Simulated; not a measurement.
PbSe at seven volumes (rock salt up to 30.045 Å³/atom; the three larger cells distort to polar, rhombohedral R3m), the unnamed program at the PBE level (PAW), shape and atoms relaxed at each. One row is withheld.

| V (Å³/atom) | P (GPa) | gap on the k-mesh (eV) |
|---|---|---|
| 27.341 | 5.43 | 0.12 |
| 28.242 | 3.32 | 0.23 |
| 29.143 | ? | ? |
| 30.045 | 0.00 | 0.43 |
| 30.946 | -1.09 | 0.58 |
| 31.847 | -1.78 | 0.74 |
| 32.749 | -2.23 | 0.88 |

Fit the shown pressures and predict the withheld one.

P = (3/2)B₀(x^(7/2) − x^(5/2))[1 + (3/4)(B′ − 4)(x − 1)] with x = (V₀/V)^(2/3). Least squares on the six rows gives V₀ = 30.059 Å³/atom, B₀ = 39.3 GPa, B′ = 8.59. At V = 29.143, x = 1.0208 and P = 1.39 GPa. The run itself gave 1.52 GPa. The fit spans two structures, so its B₀ and B′ are not those of rock salt.

Do the same for the gap.

A parabola in y = ln(V/V₀) gives E_g = 0.45 + (4.3)y + (10)y² eV; at y = -0.0309 that is 0.32 eV. The run gave 0.34 eV. This parabola, too, mixes rock-salt and distorted cells.

The cell was relaxed with PBE under the symmetry of its start. Scalar-relativistic: spin–orbit coupling is off unless named, which matters more the heavier the elements.

Potentials: the later of the program's two PAW sets.
